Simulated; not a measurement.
The relaxed structure here is a generated cell of TiB2: the first start was made by placing the elements on the sites of a structure type, and the end was not matched to a known phase here, so it may be hypothetical. Known forms of TiB2 include space group No. 191.

One stationary structure of TiB₂. Computed with PBE (plane waves to 420 eV, PAW, scalar-relativistic).

```xyz
6
Lattice="2.3509 -2.8315 0.0000 2.3509 2.8315 0.0000 0.0000 0.0000 4.4395" Properties=species:S:1:pos:R:3 pbc="T T T"
Ti     2.3509    -1.4158     3.7669
Ti     2.3509     1.4158     0.6727
B      2.3509     0.6005     2.8417
B      2.3509    -2.2310     1.5978
B      2.3509     2.2310     2.8417
B      2.3509    -0.6005     1.5978
```

**Question.** Determine the symmetry and give the standard cell with its independent sites.

**Answer.** Space group Cmme (No. 67); a = 4.702 Å, b = 5.663 Å, c = 4.440 Å, α = 90.00°, β = 90.00°, γ = 90.00°

```tsv
atom	site	symmetry	x	y	z
Ti	4g	mm2	0.0000	0.7500	0.1515
B	8m	m..	0.0000	0.1060	0.3599
```

**Question.** Give the shortest distances between elements (the closest pairs, up to four, under 3.6 Å).

**Answer.** B–B 1.63 Å; B–Ti 2.22 Å; Ti–Ti 2.71 Å.

* **Volume per atom**: 9.85 Å³
* **Band gap**: no gap (metallic)
* **Density of states at the Fermi level**: about 0.30 states/eV/atom (0.05 eV Fermi–Dirac broadening, 13×13×11 k-mesh)

No spin polarisation in the result.

The run could not lose the symmetry of its start, so the end can be a saddle point.

It was reached from a disturbed copy of a I4/mmm (No. 139) cell, against which it lies -0.38 eV/atom.
